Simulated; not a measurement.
Unnamed-code input:

Unnamed-code input:
```yaml
crystal:
  lattice:
    - [0.0, 3.8872774494, 3.9659832177]
    - [3.8848051306, 0.0, 3.9659832177]
    - [3.8848051306, 3.8872774494, 0.0]
  atoms:
    - { symbol: Ga, position: [0.7501537328, 0.7501537328, 0.2498462672] }
    - { symbol: Ga, position: [0.2498462672, 0.2498462672, 0.7501537328] }
    - { symbol: Pt, position: [0.7932801279, 0.2067198721, 0.7932801279] }
    - { symbol: Pt, position: [0.2067198721, 0.7932801279, 0.2067198721] }
    - { symbol: Pt, position: [0.2933889461, 0.7066110539, 0.7066110539] }
    - { symbol: Pt, position: [0.7066110539, 0.2933889461, 0.2933889461] }
    - { symbol: Pt, position: [0.25, 0.25, 0.25] }
    - { symbol: Pt, position: [0.75, 0.75, 0.75] }
kpoints:
  mp_grid: { grid: [9, 9, 9] }
hamiltonian:
  xc: r2scan
  pseudopotentials: { kind: paw }
scf:
  occupations: { method: gaussian, width: 0.1 }
relax:
  f_tol: 0.01
  max_steps: 60
  cell: { stress_tol: 0.015 }
output: { eigenvalues: true }
```

Output (shortened):

```
Relaxation: its limit of steps is 60 (relax.max_steps)
Pseudopotentials: kind: paw
Pseudopotential: Ga, paw, valence charge 13
Pseudopotential: Pt, paw, valence charge 18
Functional definition: r2SCAN
Crystal: 8 atoms, lattice volume = 119.783 Å³
Basis set: ecut = 500 eV, 3047 PW (Γ), exchange–correlation on 180×180×180 points (64 copies of the dense FFT grid, shifted against one another)
Bands: 81, of which v1, the nominal top of the filled ones, is band 67 counted from 1 (66 counted from 0)
Symmetry: 8 space group operations
Space group: Fmmm (ITA 69), of the structure as read, at distance tolerance 4.9e-5 Å
k-points: 125 of 729
PAW frozen core: Ga, regenerated for the run's functional
PAW frozen core: Pt, regenerated for the run's functional
Initial wavefunctions: pseudopotential atomic-orbital guess
Eigensolver: davidson
Functional: x = r2scan, c = r2scan; τ floored in thin density (d = 2e-4 eV/Å³)
all-band conjugate gradients solve this SCF's bands
SCF 1 converged in 9 iterations: F = -82805.091165 eV  dr2 = 1.35e-8
relax step   1: F+E_penalty+E_count = -82805.09116467 eV  Δ(F+E_penalty+E_count) = +0.000e0 eV  max|allowed force component| = 8.078e-3 eV/Å  Δτ_max = 0.0000 Å  P = -0.010 GPa  Ω = 119.783 Å³  (9 SCF iters, dr2 threshold 1.00e-7 eV, accepted)
density extrapolation: transplant  |δρ|_rms = 5.651e-2 e/Å³  SAD shift = 3.766e-3 e/Å³
Crystal: 8 atoms, lattice volume = 119.804 Å³
Initial density: handed on by an earlier stage of this run
Initial wavefunctions: those handed on with the density
SCF 2 converged in 5 iterations: F = -82805.091207 eV  dr2 = 1.54e-8
relax step   2: F+E_penalty+E_count = -82805.09120725 eV  Δ(F+E_penalty+E_count) = -4.259e-5 eV  max|allowed force component| = 3.326e-3 eV/Å  Δτ_max = 0.0011 Å  P = -0.034 GPa  Ω = 119.804 Å³  energy of the carried Pulay correction = -8.878e-6 eV  (5 SCF …
density extrapolation: transplant  |δρ|_rms = 5.649e-2 e/Å³  SAD shift = 3.367e-3 e/Å³
Crystal: 8 atoms, lattice volume = 119.765 Å³
SCF 3 converged in 7 iterations: F = -82805.091232 eV  dr2 = 9.87e-10
relax step   3: F+E_penalty+E_count = -82805.09123174 eV  Δ(F+E_penalty+E_count) = -2.449e-5 eV  max|allowed force component| = 1.014e-3 eV/Å  Δτ_max = 0.0009 Å  P = +0.051 GPa  Ω = 119.765 Å³  energy of the carried Pulay correction = +1.059e-5 eV  (7 SCF …
density extrapolation: transplant  |δρ|_rms = 5.649e-2 e/Å³  SAD shift = 1.045e-3 e/Å³
Crystal: 8 atoms, lattice volume = 119.790 Å³
SCF 4 converged in 4 iterations: F = -82805.091224 eV  dr2 = 7.16e-9
relax step   4: F+E_penalty+E_count = -82805.09122439 eV  Δ(F+E_penalty+E_count) = +7.347e-6 eV  max|allowed force component| = 3.980e-4 eV/Å  Δτ_max = 0.0004 Å  P = +0.001 GPa  Ω = 119.790 Å³  energy of the carried Pulay correction = -2.277e-6 eV  (4 SCF …
Crystal: 8 atoms, lattice volume = 119.790 Å³
Initial wavefunctions: pseudopotential atomic-orbital guess (no wavefunctions were taken with the density)
SCF 5 converged in 6 iterations: F = -82805.091221 eV  dr2 = 1.47e-12
relax step   5: F+E_penalty+E_count = -82805.09122134 eV  Δ(F+E_penalty+E_count) = +3.056e-6 eV  max|allowed force component| = 4.012e-4 eV/Å  Δτ_max = 0.0000 Å  P = +0.002 GPa  Ω = 119.790 Å³  stress off target by 7.64e-3 GPa  SCF on the basis re-selected at …
SCF converged after 6 iterations
Stability not checked: this state was not tested for a lower state beside it, because too few of the mixer's solves of this state at the end of the SCF gave a …
Free energy (F): -82805.091221 eV
Harris-Foulkes:  -82805.091221 eV  (|F-HF|=2.91e-11)
Internal energy: -82805.066653 eV  (E = F + TS)
E sigma→0 (E₀):  -82805.078937 eV
Entropy (-TS):   -0.024569 eV (-3.071 meV/atom)
Fermi energy:    20.520289 eV
--- Per-component energies (eV) ---
  E_band       = -955.073348
  E_kinetic    = 4064.614282
  E_local      = -12230.907093  (includes V_loc(G=0)·N_el)
  E_nonlocal   = 2068.349567
  E_hartree    = 4900.679910
  E_xc         = -1628.677740
  E_vxc        = -2150.331931  (∫ρ·V_xc dr)
  E_paw        = -60892.200122  (= ΣΔE_a)
  E_vpaw       = -2644.863700  (= ΣTr[D̂ρ^β])
  E_aug_tail   = 0.000833  (compensation charges beyond the density's cutoff)
  E_vtau       = 136.704827  (kinetic-family band-sum trace: ∫τ·v_τ [+ j·A + Jᵃ·Aᵃ] dr)
  E_ewald      = -19084.231183
  E_core_change = -2.695106  (= ΣΔE_core)
  E_smearing   = -0.024569  (= −TS)
  E_closure    =  0.000000  (closes the sum)
  Σ components = -82805.091221   (vs F -82805.091221, Δ=0.00e0)
--- Forces (eV/Å), atoms counted from 1 ---
  atom   1  Ga     0.00000000     0.00000000     0.00000552
  atom   2  Ga     0.00000000     0.00000000    -0.00000552
  atom   3  Pt     0.00000000     0.00040122     0.00000000
  atom   4  Pt     0.00000000    -0.00040122     0.00000000
  atom   5  Pt     0.00003125     0.00000000     0.00000000
  atom   6  Pt    -0.00003125     0.00000000     0.00000000
  atom   7  Pt     0.00000000     0.00000000     0.00000000
  atom   8  Pt     0.00000000     0.00000000     0.00000000
  max |Σ_I F_I| component: 0.0 eV/Å
--- Stress (GPa, compression-positive) ---
       -0.000172       0.000000       0.000000
        0.000000      -0.002792       0.000000
        0.000000       0.000000       0.007644
  P = ⅓ Tr σ = 0.0016 GPa (0.016 kbar)
  The stress holds the Pulay correction. Without it, at fixed plane waves, as pw.x and ABINIT print it: P = -0.0783 GPa
  The stress includes an estimate of the error left by incomplete SCF convergence (largest component 0.0000 GPa).
--- Band table (eV; the first three rows and the last of 125) ---
  k-point 0: bands = ["-79.8597", "-79.8427", "-79.8427", "-79.8318", "-79.8056", "-79.8010", "-33.7230", "-33.6636", "-33.6212", "-33.6212", "-33.6204", "-33.6204", "-33.5987", "-33.5012", "-33.4191", "-33.4191", "-33.3418", "-33.3408", "-33.3408", …
  k-point 1: bands = ["-79.8591", "-79.8431", "-79.8424", "-79.8322", "-79.8056", "-79.8012", "-33.7161", "-33.6592", "-33.6223", "-33.6213", "-33.6132", "-33.6131", "-33.5899", "-33.5020", "-33.4236", "-33.4183", "-33.3486", "-33.3454", "-33.3436", …
  k-point 2: bands = ["-79.8574", "-79.8442", "-79.8414", "-79.8331", "-79.8055", "-79.8019", "-33.6985", "-33.6513", "-33.6162", "-33.6133", "-33.5981", "-33.5968", "-33.5668", "-33.5051", "-33.4365", "-33.4153", "-33.3717", "-33.3632", "-33.3600", …
  k-point 124: bands = ["-79.8546", "-79.8433", "-79.8424", "-79.8321", "-79.8057", "-79.8054", "-33.6018", "-33.5935", "-33.5846", "-33.5694", "-33.5571", "-33.5382", "-33.5270", "-33.5096", "-33.4587", "-33.4407", "-33.4340", "-33.4290", "-33.4251", …
  band table: 81 of 81 bands, residual norms ≤ 1.0e-3 eV
--- Relaxed structure (4 steps of the walk, 4 accepted, 1 SCFs on fresh bases) ---
  F+E_penalty+E_count = -82805.09122134 eV   max|allowed force component| = 4.012e-4 eV/Å   (the final SCF, on the basis selected at the relaxed cell)
to start a new deck from the relaxed geometry:
  cell:  # Å, volume = 119.7905 Å³
    - [0.0, 3.887250730376986, 3.9639525728304226]
    - [3.8870599956797482, 0.0, 3.9639525728304226]
    - [3.8870599956797482, 3.887250730376986, 0.0]
  atoms:
    - { symbol: Ga, position: [0.7500089479865382, 0.7500089479865379, 0.24999105201346195] }
    - { symbol: Ga, position: [0.24999105201346222, 0.2499910520134621, 0.7500089479865378] }
    - { symbol: Pt, position: [0.7935795087371138, 0.20642049126288636, 0.7935795087371135] }
    - { symbol: Pt, position: [0.20642049126288664, 0.7935795087371136, 0.2064204912628863] }
    - { symbol: Pt, position: [0.29358860029620504, 0.7064113997037952, 0.706411399703795] }
    - { symbol: Pt, position: [0.7064113997037954, 0.2935886002962048, 0.2935886002962046] }
    - { symbol: Pt, position: [0.2500000000000001, 0.25, 0.24999999999999994] }
    - { symbol: Pt, position: [0.7500000000000003, 0.7499999999999999, 0.7499999999999999] }
```

Cost: very roughly 9 core-minutes on shared cores.

Space group I4/mcm within a loose tolerance: the starting cell is slightly orthorhombic, so the run itself used Fmmm, and the relaxed cell is tetragonal only to within a small residue. The workflow started from a Materials Project entry (that database holds measured and hypothetical structures alike); the Crystallography Open Database copy checked does not list it. COD files the formula under space group No. 127, so this cell is another polymorph or a model. Its standing as an ambient phase is unchecked. The Fmmm symmetry was held in the r²SCAN relaxation; its stability against distortions is not shown here. The run is not spin-polarised. Scalar-relativistic: spin–orbit coupling is off unless named, which matters more the heavier the elements.

Potentials: the later of the program's two PAW sets.

The unnamed code is a plane-wave DFT program.
